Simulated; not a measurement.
Consider the following.

PbS:
```
PbS
1.0
    2.08715     1.20502     3.40720
   -2.08715     1.20502     3.40720
    0.00000    -2.41003     3.40720
Pb S
1 1
Cartesian
  0.00000   0.00000   5.11080
  0.00000   0.00000   0.00000
```

This is the PBEsol-relaxed structure.

### Question
All from plane-wave PAW PBEsol, unless another level is named. Give the formation energy from the elements (no fitted shifts).

### Answer
-0.54 eV/atom.

### Question
Predict the conduction-band minimum.

### Answer
at T.

### Question
Give the valence-band maximum.

### Answer
at L.

Space group Fm-3m (rock salt). The cell was relaxed with PBEsol under the symmetry of its start. The references are the lowest solids computed at this level, not always the standard phases. Scalar-relativistic: spin–orbit coupling is off unless named, which matters more the heavier the elements.

Potentials: the earlier of the program's two PAW sets. The files were generated under PBE; for other functionals the program regenerates the frozen cores, and for LDA and PBEsol the local potential too.
